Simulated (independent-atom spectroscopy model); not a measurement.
Calculated for a thin film: kinematic factor at the mean atomic weight, Rutherford cross section in the laboratory frame with L'Ecuyer screening, area = atoms × cross section. Energy loss, isotope splitting and nuclear resonances are left out, resolution is ideal, and atoms about as light as the ion give no peak. Conditions: 2 MeV ⁷Li ions, scattering angle 160°.

Question: Which composition gives this spectrum?

```
energy (keV)  relative intensity
        1373                12.1
        1614               100.0
        1629                35.9
```

In this model the signal per atom, relative to the largest, is 0.337 for the peak at 1373, 0.929 for the peak at 1614, 1.00 for the peak at 1629.

A. Cs₂Ge₂I₃
B. CsGeI₃
C. Cs₂GeI
D. Cs₂Ge₃I₄

Answer: B. Assignments: 1373 Ge, 1614 I, 1629 Cs. Intensity over signal per atom gives Ge 12.1/0.337 ≈ 36, I 100.0/0.929 ≈ 110, Cs 35.9/1.00 ≈ 36, in the ratio 1 : 3 : 1.
